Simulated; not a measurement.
Q: Each is relaxed and computed with plane-wave PAW LDA. Which is the only metal?
A. MgO, P6_3/mmc (Mg on 2c, O on 2d)
B. Si3N4, Fd-3m (Si on 16c, Si on 8b, N on 32e)
C. SiO2, rutile
D. SiC, P6_3/mmc (Si on 2c, C on 2d)

A: D, SiC, P6_3/mmc (Si on 2c, C on 2d). SiC: metal; Si3N4: gap 3.36 eV (indirect); MgO: gap 3.49 eV (direct); SiO2: gap 5.81 eV (direct). Typed or built starts, not in the databases checked: SiC, P6_3/mmc (Si on 2c, C on 2d). Not the usual ambient phase: SiC, P6_3/mmc (Si on 2c, C on 2d); Si3N4, Fd-3m (spinel); MgO, P6_3/mmc (Mg on 2c, O on 2d); SiO2, rutile. Unstable at this level: SiC, P6_3/mmc (Si on 2c, C on 2d). All cells were relaxed under the symmetry of their starts (and spin orders); stability against distortions was not tested throughout.

Potentials: the later of the program's two PAW sets.
